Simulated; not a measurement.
TiS₂:
```yaml
crystal:
  lattice:
    - [3.41480, 0.00000, 0.00000]
    - [-1.70740, 2.95731, 0.00000]
    - [0.00000, 0.00000, 5.78908]
  atoms:
    - { symbol: Ti, position: [0.00000, 0.00000, 0.00000] }
    - { symbol: S, position: [0.33333, 0.66667, 0.24213] }
    - { symbol: S, position: [0.66667, 0.33333, 0.75787] }
```

Cartesian axes are those of the cell as given.

Q: Give the high-frequency dielectric tensor and the Born effective charge tensors of the independent atoms from DFPT, plane-wave PAW r²SCAN+D4.

A: 
ε∞:
```
19.9  0.00  0.00
0.00  19.9  0.00
0.00  0.00  7.40
```
Z* of atom 1 (Ti), rows: field, columns: displacement, in e:
```
8.05  0.00  0.00
0.00  8.05  0.00
0.00  0.00  1.95
```
Z* of atom 2 (S), rows: field, columns: displacement, in e:
```
-4.03   0.00   0.00
 0.00  -4.03   0.00
 0.00   0.00  -0.97
```

Static charges for comparison (Bader): Ti1 +1.86, S2 -0.93 e. Born charges measure polarisation by displacement and can exceed these by far.

Space group P-3m1 (CdI2 type). The r²SCAN+D4 relaxation kept the symmetry of its start; phonons on a q-mesh show no instability. The run is not spin-polarised.

Potentials: the later of the program's two PAW sets.
